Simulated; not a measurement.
Is this CrWN2 stable against decomposition?

Computed with DFT PBE, scalar-relativistic, plane waves, PAW. Settings: cutoff 420 eV, Γ-centred meshes spaced at most about 0.3 Å⁻¹, and about 0.25 Å⁻¹ or finer for metals (2π included), Gaussian smearing. No spin polarisation.

Formation energies are uncorrected and refer to the elements' standard structures at the same level (N₂ as a molecule).

These are static total energies at zero pressure. Spin–orbit coupling, which can matter for W, is left out. A magnetic state wasn't ruled out in cells without spin, among them CrWN2 P2_1/m.

The competitors are the elements and 13 reference phases of this chemical system (from databases or known types, among them Cr2N, Cr3N2, Cr3N4, CrN, CrN2, CrW, CrW3, CrWN2), relaxed at the same level; other known phases may be missing.

The candidate was reached from: a relaxed cell, shaken at random and relaxed again.

```
CELL_PARAMETERS angstrom
4.88200 0.00000 0.00000
0.00000 2.79518 0.00000
-0.02101 0.00000 5.42997
ATOMIC_POSITIONS crystal
Cr 0.77770 0.75000 0.49793
Cr 0.22230 0.25000 0.50207
W 0.74156 0.75000 0.99858
W 0.25844 0.25000 0.00142
N 0.08267 0.75000 0.25966
N 0.58495 0.25000 0.27437
N 0.91733 0.25000 0.74034
N 0.41505 0.75000 0.72563
```

Q: Is it stable, and against what?

A: Not stable. Its formation energy is -0.332 eV/atom. The lowest competing mixture at this composition is this:

```tsv
phase	space group	source	share of atoms	ΔE_f (eV/atom)
Cr2N	P-31m (No. 162)	COD	0.3750	-0.386
W2N3	Cm (No. 8)	Materials Project	0.6250	-0.440
```

The mixture lies at -0.420 eV/atom, and the candidate lies 88 meV/atom above it. The candidate matches no cell in the subsets of the Crystallography Open Database and the Materials Project at hand. It is metastable at best. Checks: no imaginary mode at Γ (other wave vectors untested).
